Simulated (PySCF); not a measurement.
## Data sheet of GaI2+ (SMILES [I][Ga+][I])

**Molecular properties.** Highest occupied level: -14.45 eV (CAM-B3LYP/def2-TZVPD, PySCF) [1]. Highest occupied level: -12.13 eV (PBE/def2-TZVPD, PySCF) [1]. Mean static polarisability: 90.0 bohr³ (CAM-B3LYP/def2-TZVPD, PySCF) [1]. Mean static polarisability: 93.8 bohr³ (PBE/def2-TZVPD, PySCF) [1]. Orbital gap: 7.22 eV (CAM-B3LYP/def2-TZVPD, PySCF) [1]. Orbital gap: 3.18 eV (PBE/def2-TZVPD, PySCF) [1].

[1] gas phase, geometry r2SCAN-D4/def2-SVP.

Levels differ between rows, so values are not all on one footing.
